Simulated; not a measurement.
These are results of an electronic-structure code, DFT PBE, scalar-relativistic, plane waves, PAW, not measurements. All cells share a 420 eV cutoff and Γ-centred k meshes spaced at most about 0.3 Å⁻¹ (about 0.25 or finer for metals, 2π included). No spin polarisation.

All energies are static (0 K, no zero-point motion).

Compare these two cells of TaInS3, each relaxed at this level.

A. Space group I4/mcm (No. 140), tetragonal, a = 6.641 Å, c = 9.864 Å. Ta has 6 S at 2.44–2.47 Å; In is surrounded by 4 S at 2.99 Å and 4 S at 3.32 Å; S on a site of symmetry m2m is surrounded by 2 Ta at 2.44 Å and 2 In at 2.99 Å; around S on a site of symmetry 422 lie 2 Ta at 2.47 Å and 4 In at 3.32 Å.

B. Space group R-3c (No. 167), trigonal, a = 6.780 Å, c = 15.807 Å. Around Ta lie 6 S at 2.46 Å; around In lie 3 S at 2.70 Å and 6 S at 3.35 Å; around S lie 2 Ta at 2.46 Å and 1 In at 2.70 Å.

Question: Which form is favoured at zero pressure, and by what margin per atom?

Answer: B is lower, by 34 meV/atom. A has space group I4/mcm (No. 140), 21.8 Å³/atom and no gap on its mesh; B has space group R-3c (No. 167), 21.0 Å³/atom and no gap. Counting S atoms around In and Ta (those within 1.25 times the shortest such distance or 1.15 times the sum of covalent radii, 1.27 where that leaves under three; a plus sign parts nearer from farther groups; the shortest distance is added where it exceeds 1.18 times the sum of covalent radii), A has Ta 6, In 4+4 from 3.0 Å and B has Ta 6, In 3+6. The denser one is the lower, and pressure would at first widen the difference. Both come from invented guesses.

Spin–orbit coupling, which can matter for Ta, is left out. Cells relaxed within their symmetry can be saddle points.
